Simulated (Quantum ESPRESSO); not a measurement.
pw.x input (Quantum ESPRESSO 7.5; PBEsol, PseudoDojo standard norm-conserving files, scalar-relativistic):

```
&CONTROL
  calculation = 'scf'
  pseudo_dir = './pseudo'
  outdir = './out'
  tprnfor = .true.
  tstress = .true.
/
&SYSTEM
  ibrav = 0
  nat = 8
  ntyp = 2
  ecutwfc = 72.0
  ecutrho = 288.0
  occupations = 'smearing'
  smearing = 'fd'
  degauss = 0.002
  nbnd = 10
/
&ELECTRONS
  conv_thr = 8e-10
/
ATOMIC_SPECIES
H 1.0080 H.upf
Al 26.9815 Al.upf
CELL_PARAMETERS angstrom
  2.203700138000   1.272306868000   3.903530000000
 -2.203700138000   1.272306868000   3.903530000000
  0.000000000000  -2.544613735000   3.903530000000
ATOMIC_POSITIONS crystal
H   0.382620000000   0.750000000000   0.117380000000
H   0.617380000000   0.250000000000   0.882620000000
H   0.117380000000   0.382620000000   0.750000000000
H   0.882620000000   0.617380000000   0.250000000000
H   0.750000000000   0.117380000000   0.382620000000
H   0.250000000000   0.882620000000   0.617380000000
Al   0.500000000000   0.500000000000   0.500000000000
Al   0.000000000000   0.000000000000   0.000000000000
K_POINTS automatic
8 8 8 0 0 0
```

End of the output:

```

[...]
     the Fermi energy is     2.6242 ev
!    total energy              =     -16.18009911 Ry
     estimated scf accuracy    <          9.0E-11 Ry
     smearing contrib. (-TS)   =      -0.00000000 Ry
     internal energy E=F+TS    =     -16.18009911 Ry
     The total energy is F=E-TS. E is the sum of the following terms:
     one-electron contribution =       4.79558212 Ry
     hartree contribution      =       1.66112979 Ry
     xc contribution           =      -8.54676519 Ry
     ewald contribution        =     -14.09004583 Ry
     convergence has been achieved in   8 iterations
     Forces acting on atoms (cartesian axes, Ry/au):
     atom    1 type  1   force =     0.00241038    0.00417491   -0.00000000
     atom    2 type  1   force =    -0.00241038   -0.00417491    0.00000000
     atom    3 type  1   force =    -0.00482077    0.00000000    0.00000000
     atom    4 type  1   force =     0.00482077    0.00000000    0.00000000
     atom    5 type  1   force =     0.00241038   -0.00417491    0.00000000
     atom    6 type  1   force =    -0.00241038    0.00417491   -0.00000000
     atom    7 type  2   force =     0.00000000   -0.00000000    0.00000000
     atom    8 type  2   force =    -0.00000000    0.00000000   -0.00000000
     Total force =     0.011808     Total SCF correction =     0.000000
     Computing stress (Cartesian axis) and pressure
          total   stress  (Ry/bohr**3)                   (kbar)     P=       14.15
   0.00009835   0.00000000  -0.00000000           14.47        0.00       -0.00
   0.00000000   0.00009835  -0.00000000            0.00       14.47       -0.00
  -0.00000000  -0.00000000   0.00009190           -0.00       -0.00       13.52
```
In a gapped system the printed Fermi energy is only some level inside the gap.

Geometry of the Materials Project entry, not relaxed at this level.
